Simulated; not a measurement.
**A decomposition energy, worked out: FeNi2**

Computed with DFT PBE, scalar-relativistic, plane waves, PAW. Settings: cutoff 420 eV, Γ-centred meshes spaced at most about 0.3 Å⁻¹, and about 0.25 Å⁻¹ or finer for metals (2π included), Gaussian smearing. Spin is collinear.

Energies over the elements count from the elements' standard structures at the same level, with no fitted energy shifts.

All energies are static (0 K, no zero-point motion). The magnetic state reached may not be the lowest.

A trial structure of FeNi2 (reached from: random cell; relaxed: space group Fm-3m (No. 225), a = 5.414 Å) has a formation energy of 0.377 eV/atom. At its composition the lowest mixture among the elements and 6 reference phases computed alike (others may be missing) consists of these:

```json
{"phase": "FeNi3 (Pm-3m)", "source": "COD", "ΔE_f (eV/atom)": "-0.090"}
{"phase": "FeNi (P4/mmm)", "source": "COD", "ΔE_f (eV/atom)": "-0.068"}
```

Problem. Write the balanced decomposition and find its energy per atom, per formula unit and per mole of formula units.

Solution. Balancing Fe and Ni gives 2 FeNi2 → FeNi3 + FeNi. The left side holds 6 atoms, and the products take 4/6 (FeNi3) and 2/6 (FeNi) of them. The mixture therefore lies at 4/6 × (-0.090) + 2/6 × (-0.068) = -0.083 eV/atom. The reaction energy is -0.083 − (0.377) = -0.460 eV/atom. Times 3 atoms that is -1.380 eV per FeNi2, and times 96.485 it is -133 kJ per mole of FeNi2. Decomposition is downhill, so the trial structure is unstable against this mixture.
